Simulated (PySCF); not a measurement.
## Data sheet of HBeBr (SMILES [BeH][Br])

**Molecular properties.** Dipole moment: 0.39 D (CAM-B3LYP/def2-TZVPD, PySCF) [1]. Dipole moment: 0.17 D (PBE/def2-TZVPD, PySCF) [1]. Highest occupied level: -10.33 eV (CAM-B3LYP/def2-TZVPD, PySCF) [1]. Highest occupied level: -7.79 eV (PBE/def2-TZVPD, PySCF) [1]. Mean static polarisability: 38.0 bohr³ (CAM-B3LYP/def2-TZVPD, PySCF) [1]. Mean static polarisability: 40.1 bohr³ (PBE/def2-TZVPD, PySCF) [1]. Orbital gap: 10.43 eV (CAM-B3LYP/def2-TZVPD, PySCF) [1]. Orbital gap: 6.26 eV (PBE/def2-TZVPD, PySCF) [1].

[1] gas phase, geometry PBE0-D3(BJ)/def2-TZVPD.

Read each number with its level of theory.
